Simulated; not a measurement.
These are results of DFT PBE, scalar-relativistic, plane waves, PAW, not measurements. Each cell gets a short relaxation within its symmetry: 420 eV, a coarse mesh through Γ, smearing of 0.15 eV, at most 16 steps to 0.08 eV/Å and 0.8 GPa. No spin polarisation. Energies are free energies per atom, good to some tens of meV/atom, end volumes are rough, and groups of ends are read at 0.1 Å.

Two unrelaxed guesses for YSF:

A.

```
CELL_PARAMETERS angstrom
4.76151 0.00000 0.00000
-2.38076 4.12359 0.00000
0.00000 0.00000 6.58984
ATOMIC_POSITIONS crystal
Y 0.33333 0.66667 0.25000
Y 0.66667 0.33333 0.75000
S 0.33333 0.66667 0.75000
S 0.66667 0.33333 0.25000
F 0.00000 0.00000 0.25000
F 0.00000 0.00000 0.75000
```

B.

```
CELL_PARAMETERS angstrom
2.85081 -2.90332 0.00000
2.85081 2.90332 0.00000
-1.64934 0.00000 6.70833
ATOMIC_POSITIONS crystal
Y 0.30035 0.30035 0.71108
Y 0.69965 0.69965 0.28892
S 0.86221 0.86221 0.88273
S 0.13779 0.13779 0.11727
F 0.74190 0.25810 0.50000
F 0.25810 0.74190 0.50000
```

Question: Does the order of the two change on relaxation?

Answer: As given, A is lower by 0.27 eV/atom. Relaxed, B is lower by 0.50 eV/atom, so the order turns round. A goes from P6_3/mmc at 21.6 Å³/atom to P6_3/mmc at 18.1 Å³/atom and gains 0.15 eV/atom. B goes from C2/m at 18.5 Å³/atom to P4/nmm at 16.5 Å³/atom and gains 0.91 eV/atom. The closest pair in A goes from S–F, Y–F and Y–S at 2.75 Å to S–F, Y–F and Y–S at 2.72 Å. The closest pair in B goes from S–S at 1.97 Å to Y–F at 2.46 Å. At the end: counting F or S atoms around Y (for each partner element, those within 1.25 times its shortest distance or 1.15 times the sum of covalent radii, where it is the nearest in units of that sum or under 1.3; a plus sign parts groups by distance over the sum of covalent radii), A has Y 5+3 and B has Y 9.

Timing: of two of the runs behind this (PBE cell relaxation; inputs of 6 atoms), the shorter took 9.6 s of wall time and the longer 14 s, on one thread of Arm Neoverse V2. Launch command: `dft run input.yaml --threads 1 --pin off --max-ram 2560MiB --backend cpu --events-out ev --progress --plain --runs-dir out`. The hosts were shared, and the program was a development build.
